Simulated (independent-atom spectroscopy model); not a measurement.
X-ray reflectivity of ZrO₂ / GaAs

Simulated: specular X-ray reflectivity by Parratt recursion with Névot-Croce roughness and Henke factors; no beam divergence or background; θ is the grazing angle of incidence, not 2θ. Photon energy 8047.8 eV; layers from the top.

```csv
layer,density (g/cm³),thickness (nm),roughness of its top (nm)
ZrO₂,4.88,8.26,0.64
GaAs,5.32,substrate,0.13
```

```csv
θ (°),log₁₀ R
0.1,-0.01
0.15,-0.02
0.2,-0.03
0.25,-0.05
0.3,-0.13
0.35,-0.99
0.4,-1.41
0.45,-1.70
0.5,-1.93
0.55,-2.14
0.6,-2.33
0.65,-2.53
0.7,-2.71
0.75,-2.89
0.8,-3.05
0.85,-3.20
0.9,-3.32
0.95,-3.43
1,-3.54
1.05,-3.66
1.1,-3.78
1.15,-3.91
1.2,-4.05
1.25,-4.20
1.3,-4.33
1.35,-4.45
1.4,-4.55
1.45,-4.64
1.5,-4.72
1.55,-4.80
1.6,-4.91
1.65,-5.03
1.7,-5.17
1.75,-5.33
1.8,-5.49
1.85,-5.64
1.9,-5.74
1.95,-5.81
2,-5.86
2.05,-5.91
```

The reflectivity stays below one half from 0.35° on. Away from its ends the grid shows no minima deeper than 0.02 in log₁₀ R, and log₁₀ R is -5.9 at 2.05°.
